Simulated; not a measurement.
In DFT-r²SCAN with PAW potentials, ZrO$_{2}$ in the orthorhombic phase (Pnma; Zr on 4c, O on 4c, O on 4c) relaxes to a = 10.403 Å, b = 3.487 Å, c = 3.772 Å. O on 4c has 3 nearest neighbours from 2.08 Å (trigonal planar). Against the elements it lies at -3.69 eV/atom, with no fitted shifts.

The Kohn–Sham gap is 4.02 eV (indirect). HSE06 on the same cell gives 5.12 eV. Gap from r²SCAN with spin–orbit coupling: 4.01 eV. Electrons at the band edge weigh 0.89, 0.89, 4.9 mₑ (principal values).

Bader charges are Zr +2.69, O -1.36 to -1.34 e.

The first step of the workflow began from a Materials Project structure, measured or hypothetical; the Crystallography Open Database copy checked does not list it. It is not the phase usual at ambient conditions (space group No. 14). The r²SCAN relaxation kept the symmetry of its start; its stability against distortions is not shown here. No spin polarisation was allowed. The references are the lowest solids computed at this level, not always the standard phases (solids in place of the gases). Scalar-relativistic: spin–orbit coupling is off unless named, which matters more the heavier the elements.

Potentials: the later of the program's two PAW sets.
